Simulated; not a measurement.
InAs (zinc blende), relaxed with PBE (plane waves, PAW): a = 6.1864 Å, b = 6.1864 Å, c = 6.1864 Å, α = 90.00°, β = 90.00°, γ = 90.00°.

```
Property              Result
--------------------  ------
ΔH_f (eV/atom)         -0.24
B₀ by P(V) fit (GPa)    48.4
```

**Question.** The same phase is relaxed and computed with PBEsol in the same code. What are the cell and these values now?

**Answer.** a = b = c = 6.0873 Å, α = β = γ = 90.00°.

* **ΔH_f (eV/atom)**: -0.20
* **B₀ by P(V) fit (GPa)**: 55.6

All cells were relaxed under the symmetry of their starts (and spin orders); stability against distortions was not tested throughout. Scalar-relativistic: spin–orbit coupling is off unless named, which matters more the heavier the elements.

Potentials: the earlier of the program's two PAW sets. The files were generated under PBE; for other functionals the program regenerates the frozen cores, and for LDA and PBEsol the local potential too.

The program is a plane-wave DFT code.

Formation energies count from the lowest solids of the elements computed at the same level, not from gases.
